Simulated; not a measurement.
Input:

Sc3InN:
```
Sc3InN
1.0
    4.46958     0.00000     0.00000
    0.00000     4.46958     0.00000
    0.00000     0.00000     4.46958
Sc In N
3 1 1
Direct
  0.50000   0.50000   0.00000
  0.00000   0.50000   0.50000
  0.50000   0.00000   0.50000
  0.00000   0.00000   0.00000
  0.50000   0.50000   0.50000
```

This is the PBE-relaxed structure.

Q: All from PBE in a plane-wave PAW code, unless another level is named. Give the electronic character.

A: metallic (no gap).

Q: What about the density of states at the Fermi level?

A: 0.49 states/eV per atom (mean over ±0.08 eV).

Q: Predict the formation energy from the elements (no fitted shifts).

A: -108 kJ/mol of atoms.

Space group Pm-3m (anti-perovskite). The workflow started from a Materials Project entry (that database holds measured and hypothetical structures alike); the Crystallography Open Database files this formula in space group No. 221, but the cells were not matched. Its standing as an ambient phase is unchecked. Symmetry was held in the PBE relaxation; its stability against distortions is not shown here. The run is not spin-polarised. With an odd number of electrons in the cell and no spin polarisation, the count alone makes it a metal. The references are the lowest solids computed at this level, not always the standard phases (solids in place of the gases). Scalar-relativistic: spin–orbit coupling is off unless named, which matters more the heavier the elements.

Potentials: the later of the program's two PAW sets.
